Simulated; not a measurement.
Input:

SiO$_{2}$:
```cif
data_O6Si3
_chemical_formula_sum 'Si3 O6'
_space_group_name_H-M_alt 'P3121'
_space_group_IT_number 152
_space_group_name_Hall 'P 31 2"'
_cell_length_a 4.94920
_cell_length_b 4.94920
_cell_length_c 5.44188
_cell_angle_alpha 90.000
_cell_angle_beta 90.000
_cell_angle_gamma 120.000
loop_
_atom_site_label
_atom_site_type_symbol
_atom_site_symmetry_multiplicity
_atom_site_Wyckoff_symbol
_atom_site_fract_x
_atom_site_fract_y
_atom_site_fract_z
_atom_site_occupancy
Si1 Si 3 a 0.52964 0.52964 0.00000 1
O1 O 6 c 0.41251 0.26694 0.21450 1
```

This is the PBEsol-relaxed structure.

Q: All from plane-wave PAW PBEsol, unless another level is named. Predict the electronic dielectric constant ε∞ (DFPT).

A: 2.49 (xx = yy), 2.52 (zz).

Q: Predict the Born charges (a third of the trace).

A: Si +3.38, O -1.69 e.

Q: What about the largest static χ(2) component?

A: 0.94 pm/V.

Space group P3_121. The PBEsol relaxation kept the symmetry of its start.

Potentials: the earlier of the program's two PAW sets. The files were generated under PBE; for other functionals the program regenerates the frozen cores, and for LDA and PBEsol the local potential too.
